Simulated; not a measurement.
## Sb3Au under strains and displacements

Theory: DFT PBEsol, scalar-relativistic, plane waves, PAW.

Cutoff 420 eV; k points 8×8×8 on the computed 4-atom cell (Γ-centred); Gaussian smearing, width 0.10 eV; no spin polarisation.

Reference cell:

```
CELL_PARAMETERS angstrom
-3.04000 3.04000 3.04000
3.04000 -3.04000 3.04000
3.04000 3.04000 -3.04000
ATOMIC_POSITIONS crystal
Sb 0.00000 0.50000 0.50000
Sb 0.50000 0.00000 0.50000
Sb 0.50000 0.50000 0.00000
Au 0.00000 0.00000 0.00000
```

Each variant moves atoms of this cell by the vectors given, if any (Å), and then applies a symmetric strain (tensor components, Cartesian axes). The reference cell isn't relaxed at this level. Energies are per atom at zero smearing, counted from the lowest variant. Pressure is positive in compression.

1. strain (xx yy zz yz xz xy, %) 3.18 -2.82 3.18 0.00 0.00 0.00; moves: Sb1 (0.000, 0.085, 0.000); Sb3 (0.000, -0.085, 0.000)
2. strain (xx yy zz yz xz xy, %) 2.66 1.16 1.16 0.28 -0.29 -0.29; moves: Sb1 (-0.079, -0.013, -0.013); Sb2 (0.054, 0.020, 0.005); Sb3 (0.054, 0.005, 0.020); Au4 (-0.028, -0.012, -0.012)
3. strain (xx yy zz yz xz xy, %) 1.78 3.28 3.28 0.00 0.00 0.00; moves: Sb2 (-0.212, 0.000, 0.000); Sb3 (0.212, 0.000, 0.000)

| variant | ΔE (meV/atom) | P (GPa) | largest force (eV/Å) | space group |
| --- | --- | --- | --- | --- |
| 1 | 0.0 | -6.79 | 0.60 | I-4m2 |
| 2 | 1.2 | -8.21 | 0.11 | Cm |
| 3 | 84.3 | -6.73 | 1.51 | I-4m2 |

Spin–orbit coupling is left out, which can shift energies with elements as heavy as these.

Run times: 3 timed runs behind this (PBEsol single point; inputs of 4 atoms) needed 19 to 50 s of wall time each, on one thread (processor not recorded). Launch command: `dft run input.yaml --threads 1 --pin off --max-ram 1331MiB --backend cpu --events-out ev --progress --plain --runs-dir out`. The program was a development build.
